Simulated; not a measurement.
**NbZn3: stiffness from a series of strains**

```
CELL_PARAMETERS angstrom
3.93400 0.00000 0.00000
0.00000 3.93400 0.00000
0.00000 0.00000 3.93400
ATOMIC_POSITIONS crystal
Nb 0.00000 0.00000 0.00000
Zn 0.00000 0.50000 0.50000
Zn 0.50000 0.00000 0.50000
Zn 0.50000 0.50000 0.00000
```

Atoms are numbered in the order listed.

Conventional cell: a = 3.934 Å, b = 3.934 Å, c = 3.934 Å, α = 90.00°, β = 90.00°, γ = 90.00°. Nb (atom 1) has 12 Zn at 2.78 Å as nearest neighbours. Zn (atom 2) is surrounded by 4 Nb at 2.78 Å and 8 Zn at 2.78 Å.

The geometry is COD entry 2310977, unchecked; take it as a test cell.

Spin polarisation is left out, and whether a magnetic state lies lower isn't shown here.

These are results of an electronic-structure code, DFT, PBEsol, all-electron LAPW, scalar-relativistic, not measurements.

Settings: a Γ-centred 10×10×10 k mesh, Fermi–Dirac smearing of 0.05 eV, basis error target 1 meV/atom, no spin polarisation.

The strain is applied along the Cartesian axes of the cell as listed (γ is the engineering shear, twice εxy = εyz = εzx). Fractional coordinates are held (clamped ions).

σ is the change of stress from the unstrained cell, whose pressure is -5.44 GPa (positive in compression); in σ tension is positive, so slopes are stress–strain coefficients at that pressure. In a metal the k mesh adds noise.

Only quantities that a quadratic follows smoothly over the whole series are listed; rougher ones are left out.

```tsv
γ	σxy (GPa)
-0.0200	-1.74
0.0000	0.00
0.0100	0.89
0.0200	1.80
```

**Question.** Fit the series and read off the stiffness at zero strain.

**Answer.** Least-squares fits y = p0 + p1 x + p2 x² to the rows give σxy (GPa): p1 = 88.5, p2 = 77. So C44 (clamped ions) = 88 GPa.

**Question.** One run, at γ = -0.0100, is withheld. Predict its row.

**Answer.** The fits give -0.88; the run gave -0.88.

Run times: 5 timed runs behind this (inputs of 4 atoms) took 1.7 to 2.3 min of wall time each (median 2.2 min), on one thread of Arm Neoverse V1 or Arm Neoverse V2. Launch command: `dft run input.yaml --threads 1 --pin off --max-ram 4096MiB --backend cpu --events-out ev --progress --plain --runs-dir out`. The hosts were shared, so the times are rough. The program was a development build.
